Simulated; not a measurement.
# Property card for two-dimensional Ti$_{2}$NS$_{2}$

Ti₂NS₂:
```yaml
crystal:
  lattice:
    - [3.18093, 0.00000, 0.00000]
    - [-1.59046, 2.75476, 0.00000]
    - [0.00000, 0.00000, 37.00000]
  atoms:
    - { symbol: S, position: [0.33333, 0.66667, 0.42671] }
    - { symbol: Ti, position: [0.66667, 0.33333, 0.46830] }
    - { symbol: N, position: [0.00000, 0.00000, 0.50000] }
    - { symbol: Ti, position: [0.33333, 0.66667, 0.53170] }
    - { symbol: S, position: [0.66667, 0.33333, 0.57329] }
```
The layer is periodic in x and y and isolated along z.

Method: plane-wave PAW PBE. Lattice and atoms are relaxed at this level; other levels are named.

Structure:

| Item | Value |
|---|---|
| In-plane lattice | a = 3.181 Å |
| Distance between the outermost nuclei | 5.42 Å |

Electronic structure:

| Property | Value |
|---|---|
| Electronic character | metallic |
| Work function | 5.79 eV |

Phonons:

| Item | Result |
|---|---|
| Highest zone-centre frequency | 509 cm⁻¹ |
| Dynamical stability at Γ | no clearly imaginary mode |

Space group P-3m1 (M2XT2 MXene (fcc sites)-type). The layer was typed in or built on a layer type; whether it exists free-standing was not checked. Symmetry was held in the PBE relaxation. The workflow began spin-polarised and lost its moments. As this level gives no gap, phonon frequencies hold no LO–TO term and depend on the k-mesh and smearing (Fermi–Dirac, 0.1 eV here).

Potentials: the later of the program's two PAW sets.
